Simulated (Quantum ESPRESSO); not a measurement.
An isovalent swap in HfO2: field gradients

Host, cell and atoms relaxed with PBE and no dispersion term (field gradients by a PBE PAW density (pw.x of a modified build of Quantum ESPRESSO, JTH datasets) with the all-electron reconstruction of Petrilli and co-workers, 22.5 Ha, k-mesh 6×6×4 through Γ):

```tsv
site	site symmetry	Vzz (a.u.)	η_Q	∣C_Q∣ (MHz)
Hf (atoms 1, 2)	-4m2	1.559	0.00	1230 (¹⁷⁷Hf)
O (atoms 3, 4, 5, 6)	2mm	0.091	0.10	0.55 (¹⁷O)
```

Its cell: a = b = 3.585 Å, c = 5.238 Å, α = β = γ = 90.00°.

Changed cell (atom 3 is the new one; 22.5 Ha, k-mesh 6×6×5 through Γ):

```
CELL_PARAMETERS angstrom
      3.55460     0.00000     0.00000
      0.00000     3.89820     0.00000
      0.00000     0.00000     6.24270
ATOMIC_POSITIONS crystal
  Hf 0.50000 0.50000 0.40279
  Hf 0.00000 0.00000 0.02559
  S  0.00000 0.50000 0.67882
  O  0.00000 0.50000 0.18155
  O  0.50000 0.00000 0.89895
  O  0.50000 0.00000 0.31230
```
The cell was made here from a computed Materials Project entry: one of 4 O replaced by S, cell and atoms relaxed (PBE without dispersion, pw.x of Quantum ESPRESSO, symmetry kept). The parent is HfO2 in P4₂/nmc. The swapped cell is a model, not a known phase. Stability against distortions was not tested. The run has no spin polarisation.

Quadrupole moments taken as inputs (sizes, barn, from the tables of PySCF and pymatgen): ¹⁷⁷Hf 3.37, ¹⁷O 0.0256, ³³S 0.0678.

Principal values are ordered |Vxx| ≤ |Vyy| ≤ |Vzz|, η = (Vxx − Vyy)/Vzz, and C_Q = eQVzz/h is given by its size. Cores are frozen. Against all-electron runs on small test molecules, this scheme's |Vzz| missed by −3 % on S, −2 to +6 % on O. Hf had no test against all-electron runs. Spin–orbit coupling is left out, a limit on Hf. The structure is static (0 K, no zero-point motion).

### Question
What do the sites of the changed cell show?

### Answer
| site | distance to atom 3 (Å) | Vzz (a.u.) | η_Q | ∣C_Q∣ (MHz) |
|---|---|---|---|---|
| Hf1 (atom 1) | 2.48 | -2.211 | 0.25 | 1750 |
| Hf2 (atom 2) | 2.91 | -4.967 | 0.32 | 3930 |
| S (atom 3) | – | 0.205 | 0.39 | 3.27 |
| O1 (atom 4) | 3.10 | -0.080 | 0.20 | 0.48 |
| O2 (atom 5) | 2.97 | -0.357 | 0.49 | 2.15 |
| O3 (atom 6) | 3.49 | -0.179 | 0.85 | 1.08 |
The swap repeats in every cell, so this is an ordered compound and not a dilute impurity.
